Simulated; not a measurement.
Nb$_{3}$Cl$_{8}$:
```
Nb3Cl8
1.0
    6.62185     0.00000     0.00000
   -3.31093     5.73469     0.00000
    0.00000     0.00000    11.91953
Nb Cl
6 16
Direct
  0.52669   0.05338   0.24578
  0.47331   0.94662   0.75422
  0.94662   0.47331   0.24578
  0.05338   0.52669   0.75422
  0.52669   0.47331   0.24578
  0.47331   0.52669   0.75422
  0.66667   0.33333   0.09593
  0.33333   0.66667   0.90407
  0.33333   0.66667   0.35700
  0.66667   0.33333   0.64300
  0.67298   0.83649   0.13414
  0.32702   0.16351   0.86586
  0.16351   0.83649   0.13414
  0.83649   0.16351   0.86586
  0.16351   0.32702   0.13414
  0.83649   0.67298   0.86586
  0.33546   0.16773   0.38178
  0.66454   0.83227   0.61822
  0.83227   0.16773   0.38178
  0.16773   0.83227   0.61822
  0.83227   0.66454   0.38178
  0.16773   0.33546   0.61822
```

Relaxed with LDA. Special points in fractions of this cell's reciprocal vectors: Γ (0.000, 0.000, 0.000); M (0.500, 0.000, 0.000); K (0.333, 0.333, 0.000); A (0.000, 0.000, 0.500); L (0.500, 0.000, 0.500); H (0.333, 0.333, 0.500).

Q: List the band energies nearest the Fermi level at these points for plane-wave PAW LDA.

A: In eV from the Fermi level; about four levels below and three above (degenerate sets whole), none deeper than 8.9 eV; points with the same levels are listed once.

```tsv
k	below	above
Γ	-1.34 -1.34 -1.22 -1.22	0.02 0.31 0.89 0.89
M	-1.16 -1.05 -0.10 -0.07	0.97 0.98 1.05
K	-1.09 -1.09 -0.01 -0.01	0.76 0.85 1.21 1.21
A	-1.31 -1.31 -1.24 -1.24	0.16 0.21 0.89 0.89
L	-1.11 -1.11 -0.10 -0.07	0.96 0.99 1.04
H	-1.10 -1.10 0.00 0.00	0.79 0.82 1.22 1.22
```

Space group P-3m1. The workflow started from a Materials Project entry (that database holds measured and hypothetical structures alike); the Crystallography Open Database copy checked does not list it. Its standing as an ambient phase is unchecked. The LDA relaxation kept the symmetry of its start; its stability against distortions is not shown here. The run is not spin-polarised and gives a metal, with partly filled bands at the Fermi level. Real Nb$_{3}$Cl$_{8}$ has one unpaired electron on each Nb$_{3}$ cluster and is a Mott insulator, whose gap this calculation misses. A crystal of weakly bound layers computed without a dispersion correction: the cell and the soft elastic constants depend strongly on that. Scalar-relativistic: spin–orbit coupling is off unless named, which matters more the heavier the elements.

Potentials: the earlier of the program's two PAW sets. The files were generated under PBE; for other functionals the program regenerates the frozen cores, and for LDA and PBEsol the local potential too.
